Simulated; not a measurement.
Co:
```yaml
crystal:
  lattice:
    - [2.35142, 0.00000, 0.00000]
    - [-1.17571, 2.03639, 0.00000]
    - [0.00000, 0.00000, 26.00000]
  atoms:
    - { symbol: Co, position: [0.00000, 0.00000, 0.50000] }
```
The run is spin-polarised; directions of the spins, atom by atom: ↑.
The layer is periodic in x and y and isolated along z.

In-plane strain on the PBE-relaxed layer, atoms relaxed; DFT-PBE with PAW potentials. Strained cells keep their symmetry and size, so buckling under compression is not allowed; words on stability below refer to the unstrained layer.

```csv
strain x / y (%),ΔE (meV/atom),tension xx (N/m),tension yy (N/m),work function (eV)
-4 / -4,75.5,-6.98,-6.98,5.31
-2 / -2,17.8,-3.13,-3.13,5.24
-1 / 0,1.6,-1.07,-0.40,5.19
0 / 0,0.0,0.00,0.00,5.17
1 / 0,…,…,…,…
2 / 2,…,…,…,…
4 / 4,62.5,4.74,4.74,5.04
```

Q: What belongs in the gaps?

A: 
- 1 / 0, ΔE (meV/atom): 1.5
- 1 / 0, tension xx (N/m): 0.99
- 1 / 0, tension yy (N/m): 0.39
- 1 / 0, work function (eV): 5.16
- 2 / 2, ΔE (meV/atom): 16.4
- 2 / 2, tension xx (N/m): 2.63
- 2 / 2, tension yy (N/m): 2.63
- 2 / 2, work function (eV): 5.10

Space group P6/mmm (flat triangular-type). The layer was typed in or built on a layer type; whether it exists free-standing was not checked. It is flat by the symmetry kept. The PBE relaxation kept the symmetry of its start; whether a distortion lowers the energy is not shown. Spin order of the final state: ferromagnetic, chosen from 2 collinear starts compared on coarse meshes (ties went to the first, and starts can fall back to one state), not a proven ground state.

Potentials: the later of the program's two PAW sets.
